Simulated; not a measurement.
Consider the following.

Zr2Cu:
Space group I4/mmm (No. 139); a = b = 3.2180 Å, c = 11.1933 Å, α = β = γ = 90.00°

```
atom  site  symmetry       x       y       z
----  ----  --------  ------  ------  ------
Zr      4e       4mm  0.0000  0.0000  0.3463
Cu      2a     4/mmm  0.0000  0.0000  0.0000
```
(The calculation used a cell of 3 atoms; values per cell refer to that cell.)

This is the r²SCAN-relaxed structure.

Q: All from the unnamed program at the r²SCAN level (PAW), unless another level is named. Estimate the formation energy from the elements (no fitted shifts).

A: -0.14 eV/atom.

Q: What about the density of states at the Fermi level?

A: 0.49 states/eV per atom (mean over ±0.08 eV).

The first step of the workflow began from a Materials Project structure, measured or hypothetical; the Crystallography Open Database files this formula in space group No. 139, but the cells were not matched. Whether it is the stable phase at ambient conditions was not checked. The cell was relaxed with r²SCAN under the symmetry of its start; whether a distortion lowers the energy is not shown. No spin polarisation was allowed. Axis ratios of metals converge slowly with the k-mesh, so a and c are less sure than the volume. The references are the lowest solids computed at this level, not always the standard phases. Spin–orbit coupling is left out wherever it is not named.

Potentials: the later of the program's two PAW sets.
